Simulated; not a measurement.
### Question
NbAu$_{2}$ in space group P6/mmm (No. 191; Nb on 1a, Au on 2d) is relaxed with plane-wave PAW r²SCAN. What lattice parameters of the conventional cell result?

### Answer
a = 4.664 Å, c = 2.739 Å.

The first step of the workflow began from a Materials Project structure, measured or hypothetical; the Crystallography Open Database files this formula in space group No. 191, but the cells were not matched. Whether it is the stable phase at ambient conditions was not checked. Symmetry was held in the r²SCAN relaxation; whether a distortion lowers the energy is not shown. The run is not spin-polarised. Axis ratios of metals converge slowly with the k-mesh, so a and c are less sure than the volume. Spin–orbit coupling is left out wherever it is not named.

Potentials: the later of the program's two PAW sets.
